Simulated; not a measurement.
Y$_{2}$CF$_{2}$:
```
CELL_PARAMETERS angstrom
      3.57388     0.00000     0.00000
     -1.78694     3.09507     0.00000
      0.00000     0.00000    36.00000
ATOMIC_POSITIONS crystal
  F  0.33333 0.66667 0.42934
  Y  0.66667 0.33333 0.46188
  C  0.00000 0.00000 0.50000
  Y  0.33333 0.66667 0.53812
  F  0.66667 0.33333 0.57066
```
Free-standing layer in the xy plane with vacuum along z and no interaction between images.

In-plane strain on the PBE-relaxed layer, atoms relaxed; PBE (plane waves, PAW). Band edges on the k-mesh, from the upper vacuum level. Strained cells keep their symmetry and size, so buckling under compression is not allowed; words on stability below refer to the unstrained layer.

| strain x / y (%) | ΔE (meV/atom) | tension xx (N/m) | tension yy (N/m) | thickness (Å) | VBM (eV) | CBM (eV) |
|---|---|---|---|---|---|---|
| -4 / -4 | 43.0 | -8.37 | -8.37 | 5.26 | -4.44 | -3.64 |
| -2 / -2 | ? | ? | ? | ? | ? | ? |
| -1 / 0 | 1.0 | -1.52 | -0.35 | 5.11 | -4.25 | -3.19 |
| 0 / 0 | 0.0 | 0.00 | 0.00 | 5.09 | -4.27 | -3.13 |
| 1 / 0 | 1.0 | 1.44 | 0.33 | 5.07 | -4.22 | -3.08 |
| 2 / 2 | 9.6 | 3.37 | 3.37 | 5.01 | -4.20 | -2.94 |
| 4 / 4 | ? | ? | ? | ? | ? | ? |

Task: Complete the blanks.

Result: 
- 4 / 4, ΔE (meV/atom): 37.3
- 4 / 4, tension xx (N/m): 6.26
- 4 / 4, tension yy (N/m): 6.26
- 4 / 4, thickness (Å): 4.93
- 4 / 4, VBM (eV): -4.15
- 4 / 4, CBM (eV): -2.77
- -2 / -2, ΔE (meV/atom): 10.4
- -2 / -2, tension xx (N/m): -3.91
- -2 / -2, tension yy (N/m): -3.91
- -2 / -2, thickness (Å): 5.17
- -2 / -2, VBM (eV): -4.35
- -2 / -2, CBM (eV): -3.36

Space group P-3m1 (M2XT2 MXene (fcc sites)-type). The layer was typed in or built on a layer type; whether it exists free-standing was not checked. Symmetry was held in the PBE relaxation; whether a distortion lowers the energy is not shown. No spin polarisation was allowed. Scalar-relativistic: spin–orbit coupling is off unless named, which matters more the heavier the elements.

Potentials: the later of the program's two PAW sets.

Edges and masses are those of Kohn–Sham bands, whose gap is no quasiparticle gap.
